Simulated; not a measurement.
One crystal and one scan (frozen-phonon scan) at two levels, PBE (plane waves to 420 eV, PAW, scalar-relativistic) and PBEsol (plane waves to 420 eV, PAW, scalar-relativistic), each from its own relaxed cell and on its own mesh. The cell shown is that of PBE.

hypothetical SiGe (space group P-6m2)

```
SiGe
1.0
    3.66415     0.00000     0.00000
   -1.83207     3.17324     0.00000
    0.00000     0.00000     6.37235
Ge Si
2 2
Direct
  0.00000   0.00000   0.00000
  0.00000   0.00000   0.50000
  0.66667   0.33333   0.25000
  0.66667   0.33333   0.75000
```

A phonon eigenvector at A = (0.0, 0.0, 0.5) is frozen into this cell: atom i moves by Q times the vector below, so Q is the largest atomic displacement, in Å. The cell is held. It is one choice among 2 degenerate patterns. (q is in reciprocal vectors of the primitive cell; the cell shown is doubled to hold the pattern.)

```json
[
 {"atom": "Si3", "x": "0.000", "y": "1.000", "z": "0.000"},
 {"atom": "Si4", "x": "0.000", "y": "-1.000", "z": "0.000"}
]
```

Atoms not listed stay in place.

SiGe was placed on the given prototype; in this space group it isn't among the measured cells at hand, so it is a hypothetical phase, unless it forms under other conditions. SiGe was relaxed with its symmetry unable to fall. With partly filled bands, energies and forces of such displacements shift with the k mesh and the smearing. Both scans cover Q from -0.280 to 0.280 Å.

ΔE (meV/cell), each from the undisplaced structure of its own level:

```csv
Q (Å),PBE,PBEsol
-0.280,189,218
-0.233,129,149
-0.187,82,withheld
-0.140,45,52
-0.093,20,23
-0.047,5,6
0.000,0,0
0.047,5,6
0.093,20,23
0.140,45,52
0.187,82,withheld
0.233,129,149
0.280,189,218
```

Q: Estimate the PBEsol value at -0.187 from the PBE value there and the ratio of the two levels in the two nearest given rows on that side of the minimum.

A: At -0.233 and -0.140 the ratio PBEsol/PBE averages 1.155, which gives 1.155 × 82 = 95 meV/cell. The calculation gives 94 meV/cell, +14.6 % against PBE.

(A displaced cell: forces are minus the slopes of the energy, force constants its curvatures, and phonons follow from these.)
